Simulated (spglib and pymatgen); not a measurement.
This cell was written in a non-standard basis with a shifted origin.

```xyz
3
Lattice="3.8992 -1.4410 5.5667 1.4038 0.7142 6.7667 0.7228 -2.7037 6.3590" Properties=species:S:1:pos:R:3 pbc="T T T"
Se     2.6520    -1.3414     5.1051
Se     1.7854    -1.6269     8.9455
Ta     4.1683    -2.2046     9.8086
```

Determine the space group and list the independent atoms.

Trigonal, point group -3m, Pearson symbol hR3; the primitive cell holds 3 atoms. Sites, in one of the equivalent choices of origin:

Space group R-3m, hexagonal axes (No. 166); a = 3.509 Å, b = 3.509 Å, c = 19.937 Å, α = 90.00°, β = 90.00°, γ = 120.00°

```csv
atom,site,symmetry,x,y,z
Ta,3a,-3m,0.0000,0.0000,0.0000
Se,6c,3m,0.0000,0.0000,0.2516
```

Coordinates from mp-567724 of the Materials Project (computed, not measured). Analysis: spglib and pymatgen, 0.01 Å.
